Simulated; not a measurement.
Values for one crystal, relaxed and computed with DFT-PBE with PAW potentials; other levels are named.

| Property | Result |
|---|---|
| Volume per atom | 9.21 Å³ |
| Band gap | 0.94 eV (indirect) |
| Smallest direct gap on the standard path | 1.12 eV |
| Bulk modulus (Birch–Murnaghan fit) | 193 GPa |
| Hole effective mass | 0.60, 1.0, 8.0 mₑ (principal values) |
| Formation energy from the elements (no fitted shifts) | -0.61 eV/atom |
| Pressure derivative B′ | 4.5 |

**Question.** Which compound is it?
(A) NiO, nearly rock salt
(B) PtSe2, CdI2 type
(C) MgO, rock salt
(D) MoS2, R3m (Mo on 3a, S on 3a, S on 3a)

**Answer.** A, NiO, nearly rock salt

Space group R-3m (nearly rock salt). The cell lies within 0.08 Å of space group Fm-3m (rock salt), so the lower symmetry may be a remainder of the relaxation or due to the spin order. The cell was relaxed with PBE under the symmetry of its start, as lowered by the spin order. Spin order of the final state: antiferromagnetic, chosen from 4 collinear starts compared on coarse meshes (ties went to the first, and starts can fall back to one state), not a proven ground state. Textbook magnetic order: antiferromagnetic. No Hubbard U is applied. The references are the lowest solids computed at this level, not always the standard phases (solids in place of the gases).

Potentials: the later of the program's two PAW sets.
